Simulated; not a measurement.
PbO$_{2}$ (rutile), relaxed and computed with several functionals (plane waves, PAW).

```tsv
functional	a (Å)	c (Å)	V (Å³/atom)	gap (eV)	B₀ by P(V) fit (GPa)
PBE	5.081	3.444	14.82	none	105
LDA	(withheld)	(withheld)	(withheld)	(withheld)	(withheld)
r²SCAN	4.986	3.403	14.10	none	133
HSE06	4.976	3.359	13.86	0.28	142
PBEsol	4.999	3.410	14.20	none	123
```

Problem. Complete the blanks.

Solution. 
- LDA, a (Å): 4.936
- LDA, c (Å): 3.389
- LDA, V (Å³/atom): 13.76
- LDA, gap (eV): none
- LDA, B₀ by P(V) fit (GPa): 138

All cells were relaxed under the symmetry of their starts (and spin orders); stability against distortions was not tested throughout. Spin–orbit coupling is left out wherever it is not named.

Potentials: the later of the program's two PAW sets.

The program is a plane-wave DFT code.
